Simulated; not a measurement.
HfS in space group P-6m2 (No. 187; Hf on 1a, S on 1f), r²SCAN in a plane-wave PAW code, all energies at zero smearing, with the estimated change up to a 700 eV cutoff added, with one set of potentials and settings (totals compare only within such a set). Cell of 2 atoms (1 Hf, 1 S): -16642.258 eV.

```
element                reference phase  E (eV/atom)
-------  -----------------------------  -----------
Hf       P6_3/mmc, 2 atoms in the cell  -15733.0631
S           P2/c, 32 atoms in the cell    -905.8156
```

Formation energy per atom, worked out: (-16642.258 − 1×(-15733.0631) − 1×(-905.8156))/2 = -1.689 eV/atom (-163 kJ per mol of atoms), at 0 K, without zero-point energy or fitted corrections.

The first step of the workflow began from a Materials Project structure, measured or hypothetical; the Crystallography Open Database copy checked does not list it. Its standing as an ambient phase is unchecked. The r²SCAN relaxation kept the symmetry of its start; whether a distortion lowers the energy is not shown. No spin polarisation was allowed. The references are the lowest solids computed at this level, not always the standard phases. Spin–orbit coupling is left out wherever it is not named.

Potentials: the later of the program's two PAW sets.
